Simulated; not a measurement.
The relaxed structure here is a generated cell of Te2Mo: the first start was made by placing the elements on the sites of a structure type, and the end was not matched to a known phase here, so it may be hypothetical. Known forms of Te2Mo include space group No. 194.

A relaxed structure of Te2Mo. Method: PBE (plane waves to 420 eV, PAW, scalar-relativistic).

```cif
data_Mo3Te6
_chemical_formula_sum 'Mo3 Te6'
_space_group_name_H-M_alt 'P 1'
_space_group_IT_number 1
_cell_length_a 7.41288
_cell_length_b 7.41288
_cell_length_c 7.69900
_cell_angle_alpha 90.000
_cell_angle_beta 90.000
_cell_angle_gamma 120.000
loop_
_space_group_symop_operation_xyz
  'x, y, z'
loop_
_atom_site_label
_atom_site_type_symbol
_atom_site_fract_x
_atom_site_fract_y
_atom_site_fract_z
_atom_site_occupancy
Mo1 Mo 0.44793 0.00000 0.83333 1
Mo2 Mo 0.00000 0.44793 0.16667 1
Mo3 Mo 0.55207 0.55207 0.50000 1
Te1 Te 0.38804 0.30627 0.76271 1
Te2 Te 0.69373 0.08177 0.09604 1
Te3 Te 0.91823 0.61196 0.42938 1
Te4 Te 0.08177 0.69373 0.90396 1
Te5 Te 0.30627 0.38804 0.23729 1
Te6 Te 0.61196 0.91823 0.57062 1
```

**Question.** Determine the symmetry and give the standard cell with its independent sites.

**Answer.** Space group P3₁21 (No. 152); a = 7.4129 Å, b = 7.4129 Å, c = 7.6990 Å, α = 90.00°, β = 90.00°, γ = 120.00°

```
atom  site  symmetry       x       y       z
----  ----  --------  ------  ------  ------
Mo      3b       .2.  0.5521  0.5521  0.5000
Te      6c         1  0.6937  0.0818  0.0960
```

This is the AFLOW prototype A2B_hP9_152_c_a (as in SiO2).

**Question.** Give the shortest distances between elements (the closest pairs, up to four, under 3.6 Å).

**Answer.** Mo–Te 2.58 Å.

```yaml
volume_per_atom: 40.71 Å³
band_gap: zero (metallic)
Density of states at the Fermi level: about 0.89 states/eV/atom (0.05 eV Fermi–Dirac broadening, 7×7×6 k-mesh)
```

No spin polarisation in the result. A magnetic state may lie lower.

The run could not lose the symmetry of its start, so the end can be a saddle point.
